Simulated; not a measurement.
CuAt (space group P6_3mc, from a cell of CuI)

Method: PBEsol, scalar-relativistic; no spin polarisation; PAW, 600 eV, 8×8×6 k-mesh, Gaussian smearing of 0.05 eV; PAW files: the program's generated set soft_2.

```cif
data_structure
_symmetry_space_group_name_H-M 'P 1'
_symmetry_Int_Tables_number 1
_cell_length_a 4.3467
_cell_length_b 4.3467
_cell_length_c 7.1375
_cell_angle_alpha 90.000
_cell_angle_beta 90.000
_cell_angle_gamma 120.000
_cell_volume 116.79
loop_
_atom_site_label
_atom_site_type_symbol
_atom_site_fract_x
_atom_site_fract_y
_atom_site_fract_z
_atom_site_occupancy
Cu1 Cu 0.33333 0.66667 0.00547 1
Cu2 Cu 0.66667 0.33333 0.50547 1
At1 At 0.33333 0.66667 0.37953 1
At2 At 0.66667 0.33333 0.87953 1
```

The cell came from substitution into a structure type; whether the compound takes it is for experiment to say.

The cell is relaxed to zero pressure at this level.

Path: Γ–M–K–Γ–A–L–H–A | L–M | H–K, with Γ = (0.000, 0.000, 0.000), M = (0.500, 0.000, 0.000), K = (0.333, 0.333, 0.000), A = (0.000, 0.000, 0.500), L = (0.500, 0.000, 0.500), H = (0.333, 0.333, 0.500) in reciprocal vectors of the calculation's cell.

Question: Is it a metal or an insulator, and if it has a gap, where are the band edges on this path?

Answer: A semimetal or zero-gap crystal: the filled and empty bands only touch or barely overlap.

Levels between -4 and 4 eV from the Fermi level at the path's named points:
```tsv
point	below E_F (eV)	above E_F (eV)
Γ	-3.64 -3.63 -3.63 -3.62 -3.62 -2.20 -2.20 -2.12 -2.12 -2.11 -0.82 -0.82 -0.12 -0.02 -0.02 -0.01	1.32
M	-3.82 -3.71 -3.61 -2.25 -2.21 -2.13 -2.09 -2.07 -2.07 -1.91 -1.78 -1.22 -0.82	2.27 2.36 3.85
K	-2.27 -2.24 -2.24 -2.20 -2.04 -1.92 -1.92 -1.56 -1.56 -1.46	2.98
A	-3.63 -3.63 -3.63 -3.63 -2.15 -2.15 -2.15 -2.15 -1.64 -1.64 -0.45 -0.45 -0.45 -0.45	1.58 1.58
L	-3.73 -3.73 -3.66 -3.66 -2.12 -2.12 -2.12 -2.12 -2.10 -2.10 -1.37 -1.37 -1.35 -1.35	1.96 1.96 3.68 3.68
H	-3.51 -3.51 -2.23 -2.23 -2.11 -2.11 -1.98 -1.98 -1.83 -1.83 -1.25 -1.25	2.74 2.74
```

For elements this heavy, spin–orbit coupling would shift levels and gaps; it isn't included here. The cutoff lies a little under the one recommended for one of the datasets. At this volume the filled and empty bands only touch, so this is a zero-gap semimetal rather than a metal, and a semilocal functional can cause such a touching.

Run time: a run of the PBEsol single point behind this (4 atoms in its input) took 67 s of wall time on 4 threads of Arm Neoverse V2. Command: `dft run input.yaml --threads 4 --pin off --max-ram 4096MiB --backend cpu --events-out ev --progress --plain --runs-dir out`. The host was shared, and the program was a development build.
